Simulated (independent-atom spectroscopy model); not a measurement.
**Electron backscattering and penetration of TbCuW₂O₈**

Material: TbCuW₂O₈, density 7.679 g/cm³ (from a DFT-relaxed cell). Monte Carlo simulation with 6000 electron tracks, free-atom Dirac elastic cross sections and the Joy-Luo stopping power; no straggling, secondaries or channelling.

Beam tilt 0° from the normal.

| beam (keV) | backscatter coefficient | mean exit energy / beam energy | depth holding 99 % of tracks (nm) | median deposition depth (nm) | radius holding 90 % of exits (nm) |
| --- | --- | --- | --- | --- | --- |
| 2 | 0.34 | 0.71 | 41 | 12 | 18 |
| 3 | 0.35 | 0.72 | 72 | 21 | 31 |
| 5 | 0.37 | 0.73 | 150 | 43 | 69 |

Run: 0.33 s of CPU time on 1 thread of Intel(R) Xeon(R) Processor @ 2.60GHz (shared host), peak memory 0.87 GiB.
